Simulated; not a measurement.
Relaxed hypothetical BiB (zinc blende):

```
CELL_PARAMETERS angstrom
      0.00000     5.45563     5.45563
      2.72781     2.72781     5.45563
      2.72781     2.72781     0.00000
ATOMIC_POSITIONS crystal
  Bi 0.00000 0.75000 0.75000
  Bi 0.50000 0.75000 0.75000
  B  0.00000 0.00000 0.00000
  B  0.50000 0.00000 0.00000
```

The atoms are displaced by Q × the pattern below (from a DFPT mode at X = (0.5, 0.5, 0.0), largest move 1; Q in Å), at fixed cell. It is one choice among 2 degenerate patterns. (q is in reciprocal vectors of the primitive cell; the cell shown is doubled to hold the pattern.)

```json
[
 {"atom": "Bi1", "x": "0.000", "y": "-1.000", "z": "0.000"},
 {"atom": "Bi2", "x": "0.000", "y": "1.000", "z": "0.000"},
 {"atom": "B3", "x": "-0.827", "y": "0.000", "z": "0.000"},
 {"atom": "B4", "x": "0.827", "y": "0.000", "z": "0.000"}
]
```

Computed with PBEsol (plane waves to 420 eV, PAW, scalar-relativistic). k mesh 10×10×10 (Γ-centred), Fermi-Dirac smearing 0.05 eV. BiB was placed on the zincblende prototype; in this space group it isn't among the measured cells at hand, so it is a hypothetical phase, unless it forms under other conditions. BiB was relaxed with its symmetry unable to fall. Spin-orbit coupling is left out, though Bi is heavy.

| Q (Å) | −dE/dQ from forces (eV/Å) |
|---|---|
| -0.100 | 1.120 |
| -0.083 | 0.934 |
| -0.067 | 0.748 |
| -0.050 | 0.561 |
| -0.033 | 0.374 |
| -0.017 | 0.187 |
| 0.000 | 0.000 |
| 0.017 | -0.187 |
| 0.033 | -0.374 |
| 0.050 | -0.561 |
| 0.067 | -0.748 |
| 0.083 | -0.934 |
| 0.100 | -1.120 |

Task: What harmonic wavenumber does the curvature at Q = 0 give?

Result: 84 cm⁻¹. E″ = 11.23 eV/Å², M = Σ mᵢ|uᵢ|² = 432.7 u, ν̃ = 521.5·√(|E″|/M).

(For displaced atoms, the force is minus the slope of the energy, and its curvature is a force constant, which sets phonon frequencies.)
